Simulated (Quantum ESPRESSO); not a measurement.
```yaml
crystal:
  lattice:
    - [3.42456, 0.00000, 0.00000]
    - [-1.71228, 2.96575, 0.00000]
    - [0.00000, 0.00000, 5.70725]
  atoms:
    - { symbol: Mg, position: [0.00000, 0.00000, 0.00000] }
    - { symbol: Al, position: [0.66667, 0.33333, 0.35013] }
    - { symbol: Al, position: [0.33333, 0.66667, 0.64987] }
    - { symbol: C, position: [0.33333, 0.66667, 0.27005] }
    - { symbol: C, position: [0.66667, 0.33333, 0.72995] }
```
The cell was made here from a computed Materials Project entry: strained by -2 % along the unique axis and by +1 % across it, atoms relaxed (PBE without dispersion, pw.x of a modified build of Quantum ESPRESSO, symmetry kept). The parent is Mg(AlC)2 in P-3m1; whether this form has been observed was not checked. Stability against distortions was not tested.

A lattice sum over point charges, one formal value an element (Mg +2, Al +3, C -4), with no Sternheimer factor, costs far less than a self-consistent run. Taken along the main axis of each site's self-consistent tensor, it gives:

```
site             V along that axis, point charges (a.u.)
---------------  ---------------------------------------
Mg (atom 1)                                        0.011
Al (atoms 2, 3)                                    0.059
C (atoms 4, 5)                                    -0.037
```

Task: How do the values of a PBE PAW density (pw.x of Quantum ESPRESSO, JTH datasets) with the all-electron reconstruction of Petrilli and co-workers compare?

Result: 
```json
[
 {"site": "Mg", "Vzz, PAW (a.u.)": "-0.025", "PAW over point charges": "-2.2"},
 {"site": "Al", "Vzz, PAW (a.u.)": "0.176", "PAW over point charges": "3.0"},
 {"site": "C", "Vzz, PAW (a.u.)": "0.053", "PAW over point charges": "-1.5"}
]
```
Along that axis the sign differs on Mg, C.  Cores are frozen. Against all-electron runs on small test molecules, this scheme's |Vzz| missed by −7 % on Al, +9 % on C. Mg had no test against all-electron runs.
